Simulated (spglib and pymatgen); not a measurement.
Space group P4/nmm, origin choice 1 (No. 129); a = b = 4.276 Å, c = 8.979 Å, α = β = γ = 90.00°

```json
[
 {"atom": "Sr", "site": "2c", "symmetry": "4mm", "x": "0.5000", "y": "0.0000", "z": "0.1478"},
 {"atom": "I", "site": "2c", "symmetry": "4mm", "x": "0.0000", "y": "0.5000", "z": "0.3266"},
 {"atom": "F", "site": "2a", "symmetry": "-4m2", "x": "0.0000", "y": "0.0000", "z": "0.0000"}
]
```

Q: What layers does a cut along (001) meet, and what is the surface unit cell?

A: Surface mesh 4.276 Å × 4.276 Å, angle 90.0°, area 18.29 Å². The stacking repeats (up to a lateral shift) every 8.979 Å. Layers (atoms within 0.1 Å grouped), per mesh:

```
layer  height (Å)  atoms  gap to next (Å)
-----  ----------  -----  ---------------
1            0.00      I             1.61
2            1.61     Sr             1.33
3            2.93     F2             1.33
4            4.26     Sr             1.61
5            5.87      I             3.11
```

The structure is the DFT-relaxed one (GGA, GGA+U or r2SCAN) of Materials Project entry mp-23046. (spglib and pymatgen; tolerance 0.01 Å.)
